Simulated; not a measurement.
C in space group Ibam (No. 72; C on 8j, C on 4a) at seven volumes, the unnamed program at the r²SCAN level (PAW), shape and atoms relaxed at each. One row is withheld.

| V (Å³/atom) | P (GPa) | gap on the k-mesh (eV) |
|---|---|---|
| 5.209 | 43.55 | 2.92 |
| 5.380 | 26.88 | 3.01 |
| 5.552 | 12.46 | 3.09 |
| 5.724 | 0.00 | 3.16 |
| 5.896 | -10.76 | 3.22 |
| 6.067 | ? | ? |
| 6.239 | -28.02 | 3.31 |

**Question.** Fit the shown pressures and predict the withheld one.

**Answer.** Third-order Birch–Murnaghan: P = (3/2)B₀(x^(7/2) − x^(5/2))[1 + (3/4)(B′ − 4)(x − 1)] with x = (V₀/V)^(2/3). Least squares on the six rows gives V₀ = 5.724 Å³/atom, B₀ = 384.6 GPa, B′ = 3.89. At V = 6.067, x = 0.9619 and P = -19.99 GPa. The run itself gave -20.04 GPa.

**Question.** Do the same for the gap.

**Answer.** A parabola in y = ln(V/V₀) gives E_g = 3.16 + (2.1)y + (-4)y² eV; at y = 0.0582 that is 3.27 eV. The run gave 3.28 eV.

The start of the workflow was typed in or built on a structure type; neither database checked (COD, Materials Project) lists it. It is not the phase usual at ambient conditions (space group No. 194, 227). Symmetry was held in the r²SCAN relaxation; whether a distortion lowers the energy is not shown. The volume moved by 19 % from the start of the relaxation.

Potentials: the later of the program's two PAW sets.
